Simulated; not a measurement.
TiP (CsCl type, Pm-3m) under volume change, PBEsol in a plane-wave PAW code, scaled uniformly.

| V (Å³/atom) | E − E(relaxed) (meV/atom) | P (GPa) |
|---|---|---|
| 12.765 | 62.7 | 17.24 |
| 13.185 | 26.4 | 10.62 |
| 13.606 | 6.2 | 4.86 |
| 14.027 | 0.0 | 0.00 |
| 14.448 | 5.6 | -4.20 |
| 14.869 | 21.6 | -7.88 |
| 15.289 | 46.5 | -11.03 |

Q: What does a third-order Birch–Murnaghan fit give for V₀, B₀ and B′?

A: V₀ = 14.03 Å³/atom, B₀ = 152 GPa, B′ = 4.0.

The cell is a constructed one: a structure type filled with these elements; neither database checked (COD, Materials Project) lists it. COD files the formula under space group No. 194. Its standing as an ambient phase is unchecked. The PBEsol relaxation kept the symmetry of its start. At this level the phase is mechanically unstable. The run is not spin-polarised.

Potentials: the earlier of the program's two PAW sets. The files were generated under PBE; for other functionals the program regenerates the frozen cores, and for LDA and PBEsol the local potential too.
